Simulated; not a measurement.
Here is the system:

SnO$_{2}$:
```
SnO2
1.0
    4.72016     0.00000     0.00000
    0.00000     4.72016     0.00000
    0.00000     0.00000     3.18872
Sn O
2 4
Direct
  0.50000   0.50000   0.50000
  0.00000   0.00000   0.00000
  0.19393   0.80607   0.50000
  0.80607   0.19393   0.50000
  0.69393   0.69393   0.00000
  0.30607   0.30607   0.00000
```

This is the LDA-relaxed structure.

### Question
All from plane-wave PAW LDA, unless another level is named. Predict the Born charges (a third of the trace).

### Answer
Sn +4.26, O -2.13 e.

### Question
And the electronic dielectric constant ε∞ (DFPT)?

### Answer
4.43 (xx = yy), 4.76 (zz).

### Question
Predict the static dielectric constant ε0 (ions relaxed, cell fixed).

### Answer
13.0 (xx = yy), 10.1 (zz).

Space group P4_2/mnm (rutile). The cell was relaxed with LDA under the symmetry of its start; phonons on a q-mesh show no instability. Spin–orbit coupling is left out wherever it is not named.

Potentials: the earlier of the program's two PAW sets. The files were generated under PBE; for other functionals the program regenerates the frozen cores, and for LDA and PBEsol the local potential too.
